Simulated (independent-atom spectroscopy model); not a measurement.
Simulated ion backscattering from a thin film (Rutherford cross sections with L'Ecuyer screening, mean atomic weights, no energy loss or resonances); ideal resolution, and atoms about as light as the ion give no peak. Conditions: 0.3 MeV ¹H ions, scattering angle 165°.

Question: Which composition gives this spectrum?

```
energy (keV)  relative intensity
       259.0                 1.6
       279.5               100.0
       291.7                62.8
```

In this model the signal per atom, relative to the largest, is 0.0501 for the peak at 259.0, 0.199 for the peak at 279.5, 1.00 for the peak at 291.7.

A. PrAl₈Fe₄
B. Pr₂AlFe₁₆
C. PrAl₁₀Fe₂
D. PrAl₆Fe₆

Answer: B. Assignments: 259.0 Al, 279.5 Fe, 291.7 Pr. Intensity over signal per atom gives Al 1.6/0.0501 ≈ 31, Fe 100.0/0.199 ≈ 500, Pr 62.8/1.00 ≈ 63, in the ratio 1 : 16 : 2.
